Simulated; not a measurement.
**Question.** Free-standing sheets of CrS3Si, CrSiTe3-type layer and Hf2CO2, M2XT2 MXene (fcc sites)-type layer are relaxed with PBE in a plane-wave PAW code. Aligned at the vacuum level, what band offsets and what type of junction result?

**Answer.** CrS3Si: VBM -6.05, CBM -4.47 eV; Hf2CO2: VBM -5.34, CBM -4.35 eV. Valence offset 0.71 eV (Hf2CO2 higher), conduction offset 0.12 eV (CrS3Si lower): type II (staggered).

Mismatch of the primitive lattice constants: 5.895 against 3.274 Å, 80.0 %.

Natural alignment of Kohn–Sham levels: no interface dipole, strain or quasiparticle shift.

Spin orders computed, not proven ground states: CrS3Si, CrSiTe3-type layer antiferromagnetic. All cells were relaxed under the symmetry of their starts (and spin orders); stability against distortions was not tested throughout. Rows with no word on spin ran without spin polarisation. Spin–orbit coupling is left out wherever it is not named. Constructed layers (a layer type filled with these elements): CrS3Si, CrSiTe3-type layer; Hf2CO2, M2XT2 MXene (fcc sites)-type layer.

Potentials: the later of the program's two PAW sets.

Edges and masses are those of Kohn–Sham bands, whose gap is no quasiparticle gap.
